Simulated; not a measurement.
The cell whose phonons are given is Zr in the omega structure, a known high-pressure form of zirconium. The stable form at ambient conditions is hcp (space group No. 194).

Phonons of a relaxed structure of Zr by density-functional perturbation theory (low response-accuracy setting, no LO–TO term) at Γ and zone-boundary points with q components 0 or ½ of the primitive reciprocal vectors. All values below come from r2SCAN (plane waves to 500 eV, PAW, scalar-relativistic). Γ-centred k-mesh 8×8×12, Fermi–Dirac smearing 0.05 eV. The values are rounded to 5 cm⁻¹; in metals and narrow-gap cells they move by 10 % and more with mesh and smearing.

```yaml
crystal:
  lattice:
    - [5.03910, 0.00000, 0.00000]
    - [-2.51955, 4.36399, 0.00000]
    - [0.00000, 0.00000, 3.15679]
  atoms:
    - { symbol: Zr, position: [0.00000, 0.00000, 0.00000] }
    - { symbol: Zr, position: [0.33333, 0.66667, 0.50000] }
    - { symbol: Zr, position: [0.66667, 0.33333, 0.50000] }
```

Space group P6/mmm (No. 191).

**Question.** Are there soft modes? Where, and how strong?

**Answer.** No instability shows at these points (nothing beyond 15i cm⁻¹, the threshold used here). Other wavevectors were not sampled, so this does not prove stability.

**Question.** Give the phonon wavenumbers.

**Answer.** 
```
q                 wavenumbers (cm⁻¹; i marks imaginary)
-----------  ------------------------------------------
Γ                   0 (×3), 90, 125 (×2), 135 (×2), 155
M (½, 0, 0)    70, 85, 90, 100, 125, 125, 155, 155, 160
A (0, 0, ½)   85 (×2), 95 (×2), 145 (×2), 160, 185, 200
L (½, 0, ½)  75, 115, 125, 145, 150, 180, 195, 200, 210
```

No spin polarisation in the result.
